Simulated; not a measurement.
ZrSiS:
```
ZrSiS
1.0
    3.55296     0.00000     0.00000
    0.00000     3.55296     0.00000
    0.00000     0.00000     8.13920
Zr Si S
2 2 2
Cartesian
  0.00000   1.77648   5.94821
  1.77648   0.00000   2.19099
  0.00000   0.00000   0.00000
  1.77648   1.77648   0.00000
  1.77648   0.00000   5.06182
  0.00000   1.77648   3.07738
```

Relaxed with PBE. Special points in fractions of this cell's reciprocal vectors: Γ (0.000, 0.000, 0.000); X (0.000, 0.500, 0.000); M (0.500, 0.500, 0.000); Z (0.000, 0.000, 0.500); R (0.000, 0.500, 0.500); A (0.500, 0.500, 0.500).

Problem. List the band energies nearest the Fermi level at these points for PBE in a plane-wave PAW code.

Solution. In eV from the Fermi level; about four levels below and three above (degenerate sets whole), none deeper than 8.9 eV; points with the same levels are listed once.

| k | below | above |
|---|---|---|
| Γ | -2.26 -2.21 -2.21 -1.32 | 0.21 0.71 1.23 1.23 |
| X | -1.96 -1.96 -0.65 -0.65 | 0.63 0.63 2.16 2.16 |
| M | -3.89 -3.89 -2.23 -2.23 | 2.79 2.79 2.90 2.90 |
| Z | -2.71 -2.71 -2.50 -2.13 -2.13 | 1.12 1.15 1.32 |
| R | -2.03 -2.03 -0.44 -0.44 | 0.68 0.68 1.77 1.77 |
| A | -3.70 -3.70 -2.22 -2.22 | 1.13 1.13 2.92 2.92 |

Space group P4/nmm. The workflow started from a Materials Project entry (that database holds measured and hypothetical structures alike); the Crystallography Open Database files this formula in space group No. 129, but the cells were not matched. Whether it is the stable phase at ambient conditions was not checked. The cell was relaxed with PBE under the symmetry of its start; its stability against distortions is not shown here. No spin polarisation was allowed. Scalar-relativistic: spin–orbit coupling is off unless named, which matters more the heavier the elements.

Potentials: the later of the program's two PAW sets.
